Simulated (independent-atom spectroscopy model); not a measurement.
X-ray reflectivity of HfN / SiC

Calculated: specular X-ray reflectivity by Parratt recursion with Névot-Croce roughness and Henke factors; no beam divergence or background; θ is the grazing angle of incidence, not 2θ. Photon energy 17479.3 eV; layers from the top.

```
layer  density (g/cm³)  thickness (nm)  roughness of its top (nm)
  HfN            12.38            2.92                       0.95
  SiC             3.21       substrate                       0.54
```

```tsv
θ (°)	log₁₀ R
0.1	-0.05
0.15	-0.47
0.2	-0.81
0.25	-1.11
0.3	-1.41
0.35	-1.73
0.4	-2.06
0.45	-2.42
0.5	-2.81
0.55	-3.24
0.6	-3.71
0.65	-4.17
0.7	-4.50
0.75	-4.64
0.8	-4.72
0.85	-4.82
0.9	-4.96
0.95	-5.13
1	-5.33
1.05	-5.54
1.1	-5.77
1.15	-6.00
1.2	-6.23
1.25	-6.46
1.3	-6.69
1.35	-6.92
1.4	-7.14
1.45	-7.38
1.5	-7.61
1.55	-7.85
1.6	-8.10
1.65	-8.35
1.7	-8.60
1.75	-8.86
```

The reflectivity stays below one half from 0.15° on. Away from its ends the grid shows no minima deeper than 0.02 in log₁₀ R, and log₁₀ R is -8.9 at 1.75°.
